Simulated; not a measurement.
From formation energies to a reaction energy: SiGe4W

All numbers below come from an electronic-structure code, DFT PBE, scalar-relativistic, plane waves, PAW. Settings: cutoff 420 eV, Γ-centred meshes spaced at most about 0.3 Å⁻¹, and about 0.25 Å⁻¹ or finer for metals (2π included), Gaussian smearing. No spin polarisation.

Energies over the elements count from the elements' standard structures at the same level, with no fitted energy shifts.

These are static total energies at zero pressure. These runs have no spin–orbit coupling, which can matter for W.

A trial structure of SiGe4W (reached from: TiNbB4 type (P6/mmm); relaxed: space group P6/mmm (No. 191), a = 4.776 Å, c = 5.171 Å) has a formation energy of 0.506 eV/atom. It holds Ge–Ge chains (shortest 2.52 Å). At its composition the lowest mixture among the elements and 9 reference phases computed alike (others may be missing) consists of these:

```
        phase             source  ΔE_f (eV/atom)
   Ge (solid)            element          -0.003
    W (solid)            element           0.000
Si2W (I4/mmm)  Materials Project          -0.339
```

The lowest database cell of Ge (-0.003) lies slightly below the reference, hence the non-zero entry.

**Question.** Write the balanced decomposition and find its energy per atom, per formula unit and per mole of formula units.

**Answer.** Balancing Si, Ge and W gives 2 SiGe4W → 8 Ge + W + Si2W. The left side holds 12 atoms, and the products take 8/12 (Ge), 1/12 (W) and 3/12 (Si2W) of them. The mixture therefore lies at 8/12 × (-0.003) + 1/12 × (0.000) + 3/12 × (-0.339) = -0.087 eV/atom. The reaction energy is -0.087 − (0.506) = -0.593 eV/atom. Times 6 atoms that is -3.558 eV per SiGe4W, and times 96.485 it is -343 kJ per mole of SiGe4W. Decomposition is downhill, so the trial structure is unstable against this mixture.
